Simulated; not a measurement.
From formation energies to a reaction energy: NaB2

Computed with DFT PBE, scalar-relativistic, plane waves, PAW. Settings: cutoff 420 eV, Γ-centred meshes spaced at most about 0.3 Å⁻¹, and about 0.25 Å⁻¹ or finer for metals (2π included), Gaussian smearing. No spin polarisation.

Formation energies are uncorrected and refer to the elements' standard structures at the same level.

These are static total energies at zero pressure.

A trial structure of NaB2 (reached from: EuSi2 type (P6/mmm); relaxed: space group P6/mmm (No. 191), a = 3.036 Å, c = 4.317 Å) has a formation energy of 0.307 eV/atom. It holds B–B nets (shortest 1.75 Å). At its composition the lowest mixture among the elements and 3 reference phases computed alike (others may be missing) consists of these:

```tsv
phase	source	ΔE_f (eV/atom)
Na (solid)	element	-0.001
Na3B20 (Cmmm)	Materials Project	-0.060
```

The lowest database cell of Na (-0.001) lies slightly below the reference, hence the non-zero entry.

Q: Write the balanced decomposition and find its energy per atom, per formula unit and per mole of formula units.

A: Balancing Na and B gives 10 NaB2 → 7 Na + Na3B20. The left side holds 30 atoms, and the products take 7/30 (Na) and 23/30 (Na3B20) of them. The mixture therefore lies at 7/30 × (-0.001) + 23/30 × (-0.060) = -0.046 eV/atom. The reaction energy is -0.046 − (0.307) = -0.353 eV/atom. Times 3 atoms that is -1.059 eV per NaB2, and times 96.485 it is -102 kJ per mole of NaB2. Decomposition is downhill, so the trial structure is unstable against this mixture.
